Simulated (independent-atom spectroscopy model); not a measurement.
## Electron backscattering and penetration of Cs₃ScF₆

Material: Cs₃ScF₆, density 4.219 g/cm³ (from a DFT-relaxed cell). Monte Carlo simulation with 6000 electron tracks, free-atom Dirac elastic cross sections and the Joy-Luo stopping power; no straggling, secondaries or channelling.

Beam tilt 0° from the normal.

| beam (keV) | backscatter coefficient | mean exit energy / beam energy | depth holding 99 % of tracks (nm) | median deposition depth (nm) | radius holding 90 % of exits (nm) |
| --- | --- | --- | --- | --- | --- |
| 7 | 0.33 | 0.71 | 420 | 130 | 210 |
| 20 | 0.36 | 0.71 | 2200 | 680 | 1300 |
| 25 | 0.35 | 0.71 | 3200 | 980 | 1800 |

Run: 1.6 s of CPU time on 1 thread of Intel(R) Xeon(R) Processor @ 2.60GHz (shared host), peak memory 0.87 GiB.
